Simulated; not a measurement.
Input:

Input:
```yaml
crystal:
  lattice:
    - [0.0, 2.9120722201, 2.9120722201]
    - [2.9120722201, 0.0, 2.9120722201]
    - [2.9120722201, 2.9120722201, 0.0]
  atoms:
    - { symbol: Yb, position: [0.5, 0.5, 0.5] }
    - { symbol: Se, position: [0.0, 0.0, 0.0] }
kpoints:
  mp_grid: { grid: [12, 12, 12] }
hamiltonian:
  xc: r2scan
  pseudopotentials: { kind: paw }
scf:
  occupations: { method: gaussian, width: 0.05 }
checkpoint: { read: metal.run }
output: { bader: true, populations: true }
```

Output (shortened):

```
Yb: projections on atomic orbitals take those of the free atom [Kr 4d10] 4f14 5s2 5p6 5d0 6s2, of charge +0.00 (hamiltonian.pseudopotentials.projection_atoms) …
Pseudopotential: Yb, paw, valence charge 24
Pseudopotential: Se, paw, valence charge 16
Functional definition: r2SCAN
Crystal: 2 atoms, lattice volume = 49.390 Å³
Basis set: ecut = 500 eV, 1243 PW (Γ), exchange–correlation on 128×128×128 points (64 copies of the dense FFT grid, shifted against one another)
Bands: 28, of which v1, the nominal top of the filled ones, is band 20 counted from 1 (19 counted from 0)
Symmetry: 48 space group operations
Space group: Fm-3m (ITA 225), of the structure as read, at distance tolerance 3.7e-5 Å
k-points: 72 of 1728
Stability of the state it starts from, as read at its close in the unpolarized treatment …
iter 1 solved again at ethr=1.21e-7 eV; its pass at ethr=3.10e-3 eV (dr2=4.85e-5 eV) is discarded
SCF iter   1: F=—  HF=-19288.494119 eV  |F-HF|=—  |Δ(HF+E_count)|=         —  Δρ=3.26e-6  dr2=3.65e-9  dr2_τ=8.20e-11  ethr=1.21e-7  ⟨swp⟩=4.7  Hψ=16560  notcnv=0
preconditioner: auto → none
SCF iter   2: F=-19288.494119 eV  HF=-19288.494119 eV  |F-HF|=1.54e-7  |Δ(HF+E_count)|=   1.43e-7  Δρ=1.50e-5  dr2=9.11e-8  dr2_τ=2.37e-10  ethr=9.12e-12  ⟨swp⟩=7.8  Hψ=10636  notcnv=0
SCF 1 converged in 2 iterations: F = -19288.494119 eV  dr2 = 9.11e-8
SCF converged after 2 iterations
Free energy (F): -19288.494119 eV
Harris-Foulkes:  -19288.494119 eV  (|F-HF|=1.54e-7)
Internal energy: -19288.493371 eV  (E = F + TS)
E sigma→0 (E₀):  -19288.493745 eV
Entropy (-TS):   -0.000748 eV (-0.374 meV/atom)
Fermi energy:    13.049833 eV
--- Per-component energies (eV) ---
  E_band       = -285.711669
  E_kinetic    = 477.300250
  E_local      = -8109.201564  (includes V_loc(G=0)·N_el)
  E_nonlocal   = -48.248174
  E_hartree    = 3693.918627
  E_xc         = -261.357734
  E_vxc        = -337.631040  (∫ρ·V_xc dr)
  E_paw        = -9289.767571  (= ΣΔE_a)
  E_vpaw       = 325.074546  (= ΣTr[D̂ρ^β])
  E_aug_tail   = -0.000207  (compensation charges beyond the density's cutoff)
  E_vtau       = 19.126320  (kinetic-family band-sum trace: ∫τ·v_τ [+ j·A + Jᵃ·Aᵃ] dr)
  E_ewald      = -5750.221434
  E_core_change = -0.915564  (= ΣΔE_core)
  E_smearing   = -0.000748  (= −TS)
  E_closure    = 0.000000  (closes the sum)
  Σ components = -19288.494119   (vs F -19288.494119, Δ=0.00e0)
  [band-id]    e_kinetic+e_local+e_nonlocal+2·e_hartree+e_vxc+e_vpaw+e_augmentation_tail+e_vtau = -285.742615   (vs E_band -285.711669, Δ=-3.09e-2)
--- Band table (eV; the first three rows and the last of 72) ---
  k-point 0: bands = ["-40.1539", "-36.1668", "-36.1668", "-36.1589", "-36.1589", "-36.1589", "-11.9409", "-11.9409", "-11.9409", "-2.0414", "10.2274", "10.2274", "10.2274", "12.7378", "12.8232", "12.8232", "12.8232", "13.0833", "13.0833", "13.0833", …
  k-point 1: bands = ["-40.1536", "-36.1668", "-36.1668", "-36.1589", "-36.1589", "-36.1589", "-11.9537", "-11.9416", "-11.9416", "-1.9825", "9.8477", "10.1138", "10.1138", "12.7367", "12.8149", "12.8149", "12.8234", "12.9915", "13.0273", "13.0273", …
  k-point 2: bands = ["-40.1528", "-36.1669", "-36.1669", "-36.1588", "-36.1588", "-36.1588", "-11.9884", "-11.9437", "-11.9437", "-1.8174", "9.0169", "9.8314", "9.8314", "12.7320", "12.7951", "12.7951", "12.8240", "12.8940", "12.9310", "12.9310", "14.7154", …
  k-point 71: bands = ["-40.1486", "-36.1668", "-36.1663", "-36.1588", "-36.1588", "-36.1586", "-12.0342", "-12.0342", "-12.0045", "-1.1977", "8.4018", "8.4572", "8.4572", "12.7378", "12.7378", "12.7769", "12.7769", "12.8004", "12.8244", "12.8395", "15.7362", …
--- Löwdin populations: 2 sites ---
  site symbol       q [e]
     0     Yb     23.8250
     1     Se     16.1386
  spilling = 0.000909 (of n_electrons = 40.000000)
--- Bader charges: 2 sites ---
  site symbol  charge [e]  shift [e]
     0     Yb      1.4917     0.0000
     1     Se     -1.4917     0.0000
  shift: an alarm, by how much a part of what the PAW files miss would move the charge. Where it is large, compare
  with a run on PAW files of another source; a small one proves nothing
  estimated error of the sums over rays = 3.6e-4 e
```

Cost: about 29 core-seconds (a rough figure) on shared cores.

The workflow started from an entry of the Crystallography Open Database (COD). Its standing as an ambient phase is unchecked. The r²SCAN relaxation kept the symmetry of its start; whether a distortion lowers the energy is not shown. The run is not spin-polarised. The 4f shell is in the valence. No Hubbard U is applied. Scalar-relativistic: spin–orbit coupling is off unless named, which matters more the heavier the elements.

Potentials: the later of the program's two PAW sets.

The program is a plane-wave DFT code.
